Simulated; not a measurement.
## Stability checks on a candidate for LiPb

The structure comes from a generated guess, relaxed at this level; another structure or a mixture of phases may lie lower.

Level of theory: DFT PBE, scalar-relativistic, plane waves, PAW. Plane waves to 420 eV, a 12×12×8 mesh through Γ for the 4-atom cell and 0.10 eV Gaussian smearing; no spin polarisation.

```
Li Pb
1.0
     3.72699    0.00000    0.00000
     0.00000    4.32333    0.00000
     0.00000    0.00000    5.98644
Li Pb
2 2
Direct
  0.00000 0.00000 0.63808
  0.50000 0.50000 0.36192
  0.00000 0.00000 0.14435
  0.50000 0.50000 0.85565
```

Formation energies are uncorrected and refer to the elements' standard structures at the same level.

Q: These tests were run: energy against the elements; phonons on a 2×2×1 q mesh; elastic tensor. What do they show?

A:

| test | result |
| --- | --- |
| energy against the elements | −0.19 eV/atom |
| phonons on a 2×2×1 q mesh | no imaginary mode on the mesh |
| elastic tensor | least eigenvalue 9 GPa |

It fails none of these tests outright. Other phases of the system weren't compared here, so this isn't yet thermodynamic stability. 

These runs have no spin–orbit coupling, which can matter for Pb. The run for the phonons used a 12×12×8 k mesh and Fermi–Dirac smearing of 0.15 eV. The run for the elastic tensor used a 12×12×8 k mesh and Fermi–Dirac smearing of 0.15 eV.

Wall times, where recorded: PBE single point (4 atoms), 2.7 s; PBE cell relaxation (4 atoms), 38 s; PBE phonon run, 12 min; PBE elastic-constant run (4 atoms), 18 min. They ran on one thread of Intel Xeon 6975P-C (Granite Rapids). Each time covers all that its run computed. The hosts were shared, and the program was a development build.
